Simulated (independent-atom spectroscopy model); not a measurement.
Model calculation of the refractive index n = 1 − δ + i β from Henke atomic scattering factors, independent atoms; the tables cover 30 eV to 30 keV.

The intended calculation: Tb₂MnNiO₆, density 7.77 g/cm³, photon energy 4510.8 eV.

Q: This was typed. What does the program do?

```yaml
formula: Tb2MnNiO6
density: 7.77   # g/cm3
photon_energy: 4.5108   # eV
```

A: It refuses the input: photon energy outside the tables. The energy was typed in keV where eV is read. The sound input gives δ = 6.660e-05 and β = 5.843e-06.
